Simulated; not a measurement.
## Data sheet: Cu2SiSe3 (DFT)

Cu2SiSe3:
```
Cu2SiSe3
1.0
    3.37200     5.91633     0.00000
   -3.37200     5.91633     0.00000
   -2.15464     0.00000     6.41557
Si Cu Se
2 4 6
Direct
  0.94442   0.88591   0.52386
  0.11409   0.05558   0.02386
  0.25813   0.23190   0.50244
  0.76810   0.74187   0.00244
  0.58720   0.58499   0.50032
  0.41501   0.41280   0.00032
  0.47236   0.69815   0.12354
  0.30185   0.52764   0.62354
  0.64897   0.86609   0.62746
  0.13391   0.35103   0.12746
  0.81107   0.03090   0.14388
  0.96910   0.18893   0.64388
```

Space group Cc (No. 9); conventional cell a = 6.7440 Å, b = 11.8327 Å, c = 6.7677 Å, α = 90.00°, β = 108.56°, γ = 90.00°.

Method: PBE (plane waves, PAW). Structure relaxed to zero pressure with the same functional. Other levels are named where they apply.

### Cell and energy

| Quantity | Value |
|---|---|
| Volume per atom | 21.33 Å³ |
| Density | 5.09 g/cm³ |
| Formation energy from the elements (no fitted shifts) | -0.28 eV/atom |

### Electronic structure

| Quantity | Result |
|---|---|
| Band gap | 0.20 eV (smallest direct gap 0.21 eV) |
| Valence-band maximum | off the standard path, at k = (-0.026, 0.023, -0.003) in fractions of the reciprocal vectors |
| Conduction-band minimum | at Γ |

The first step of the workflow began from a Materials Project structure, measured or hypothetical; the Crystallography Open Database copy checked does not list it. With Si and Cu taken as one species the cell has the higher symmetry F-43m, so it may be an ordered model of a mixed-site phase. Its standing as an ambient phase is unchecked. The PBE relaxation kept the symmetry of its start; its stability against distortions is not shown here. No spin polarisation was allowed. The references are the lowest solids computed at this level, not always the standard phases. Scalar-relativistic: spin–orbit coupling is off unless named, which matters more the heavier the elements.

Potentials: the later of the program's two PAW sets.
